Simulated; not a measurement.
Task: SiNi2 in space group Pnma (No. 62; Si on 4c, Ni on 4c, Ni on 4c) is relaxed with r²SCAN in a plane-wave PAW code. What lattice parameters of the conventional cell result?

Result: a = 4.949 Å, b = 3.695 Å, c = 7.005 Å.

Task: Give the free coordinates with the occupied sites.

Result: In one choice of origin and axes:

```tsv
atom	site	symmetry	x	y	z
Si	4c	.m.	0.2107	0.7500	0.1145
Ni	4c	.m.	0.4579	0.2500	0.2948
Ni	4c	.m.	0.1700	0.7500	0.4400
```

Task: Is it a metal or does it have a gap at this level?

Result: No gap at this level.

Symmetry was held in the r²SCAN relaxation; of distortions, only those at the zone centre were tested. The run is not spin-polarised.

Potentials: the earlier of the program's two PAW sets.
